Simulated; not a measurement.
**Two states of SbRu**

```
Ru Sb
1.0
     5.59484    2.79742    2.79742
     2.79742    5.59484    2.79742
     2.79742    2.79742    5.59484
Ru Sb
2 2
Direct
  0.00000 0.00000 0.00000
  0.50000 0.50000 0.50000
  0.25000 0.25000 0.25000
  0.75000 0.75000 0.75000
```

Method: PBEsol, with U_eff = 3.66 eV on Ru d (all-electron-ortho-atomic projectors); PAW, plane waves to 420 eV, 6×6×6 Γ-centred mesh, fermi-dirac occupations (width 0.0122 eV), atoms fixed.

State A: Ru1 up, Ru2 up (collinear spin). State B: Ru1 up, Ru2 down (collinear spin).

Compare the two self-consistent states.

State A is lower by 14.5 meV an atom at zero smearing.

```tsv
state	free energy (meV/atom)	largest moment in a small sphere (μB)	net moment (μB/cell)	gap on mesh (eV)	pressure (GPa)	largest force (eV/Å)
A	0.0	1.27	2.55	metal	-9.1	0.20
B	14.5	1.04	0.00	metal	-10.2	0.00
```

Origin: a known structure type with other elements, at an estimated volume, so it need not be a known compound. Caveats: the state breaks the symmetry of the cell; the k mesh is coarse if the cell is a metal; atoms or cell far from equilibrium.

Timing: of two timed runs behind this (inputs of 4 atoms), the shorter took 4.2 min of wall time and the longer 7 min, on one thread (processor not recorded). The program was a development build.
